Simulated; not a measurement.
According to r²SCAN (plane waves, PAW), ZnS in the trigonal phase (P3m1; Pearson symbol hP16) relaxes to a = 3.808 Å, c = 24.935 Å. Zn on 1b has 4 nearest neighbours from 2.33 Å (tetrahedral); Zn on 1a has 4 nearest neighbours from 2.33 Å (tetrahedral); Zn on 1c has 4 nearest neighbours from 2.33 Å (tetrahedral); Zn on 1c has 4 nearest neighbours from 2.33 Å (tetrahedral). Against the elements it lies at -0.98 eV/atom, with no fitted shifts.

It is gapped at this level: 2.74 eV (direct). The valence maximum lies at Γ and the conduction minimum at Γ. HSE06 on the same cell gives 3.41 eV. Electrons at the band edge weigh 0.19, 0.20, 0.20 mₑ (principal values).

An equation-of-state fit gives a bulk modulus of 78.4 GPa. Bader charges are Zn +0.96 to +0.97, S -0.97 to -0.96 e.

The workflow started from a Materials Project entry (that database holds measured and hypothetical structures alike); the Crystallography Open Database files this formula in space group No. 156, but the cells were not matched. It is not the phase usual at ambient conditions (space group No. 186, 216). The r²SCAN relaxation kept the symmetry of its start; its stability against distortions is not shown here. The references are the lowest solids computed at this level, not always the standard phases.

Potentials: the later of the program's two PAW sets.
